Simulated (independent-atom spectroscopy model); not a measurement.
# X-ray reflectivity of NiO / GaAs

Simulated: specular X-ray reflectivity by Parratt recursion with Névot-Croce roughness and Henke factors; no beam divergence or background; θ is the grazing angle of incidence, not 2θ. Photon energy 8047.8 eV; layers from the top.

| layer | density (g/cm³) | thickness (nm) | roughness of its top (nm) |
| --- | --- | --- | --- |
| NiO | 5.97 | 2.52 | 0.84 |
| GaAs | 5.32 | substrate | 0.47 |

| θ (°) | log₁₀ R |
| --- | --- |
| 0.1 | -0.01 |
| 0.15 | -0.01 |
| 0.2 | -0.02 |
| 0.25 | -0.03 |
| 0.3 | -0.09 |
| 0.35 | -0.85 |
| 0.4 | -1.26 |
| 0.45 | -1.55 |
| 0.5 | -1.80 |
| 0.55 | -2.01 |
| 0.6 | -2.20 |
| 0.65 | -2.37 |
| 0.7 | -2.54 |
| 0.75 | -2.70 |
| 0.8 | -2.86 |
| 0.85 | -3.01 |
| 0.9 | -3.16 |
| 0.95 | -3.31 |
| 1 | -3.47 |
| 1.05 | -3.63 |
| 1.1 | -3.79 |
| 1.15 | -3.95 |
| 1.2 | -4.12 |
| 1.25 | -4.29 |
| 1.3 | -4.48 |
| 1.35 | -4.67 |
| 1.4 | -4.87 |
| 1.45 | -5.09 |
| 1.5 | -5.32 |
| 1.55 | -5.56 |
| 1.6 | -5.84 |
| 1.65 | -6.14 |
| 1.7 | -6.46 |
| 1.75 | -6.79 |
| 1.8 | -7.05 |
| 1.85 | -7.11 |
| 1.9 | -7.04 |
| 1.95 | -6.96 |
| 2 | -6.90 |
| 2.05 | -6.87 |
| 2.1 | -6.87 |
| 2.15 | -6.89 |
| 2.2 | -6.92 |
| 2.25 | -6.97 |
| 2.3 | -7.03 |
| 2.35 | -7.10 |
| 2.4 | -7.18 |
| 2.45 | -7.26 |
| 2.5 | -7.36 |
| 2.55 | -7.45 |
| 2.6 | -7.56 |
| 2.65 | -7.66 |
| 2.7 | -7.77 |
| 2.75 | -7.88 |
| 2.8 | -7.99 |
| 2.85 | -8.10 |
| 2.9 | -8.21 |
| 2.95 | -8.32 |
| 3 | -8.42 |
| 3.05 | -8.53 |

The reflectivity stays below one half from 0.35° on. Away from its ends the grid shows 1 minimum deeper than 0.02 in log₁₀ R, and log₁₀ R is -8.5 at 3.05°.
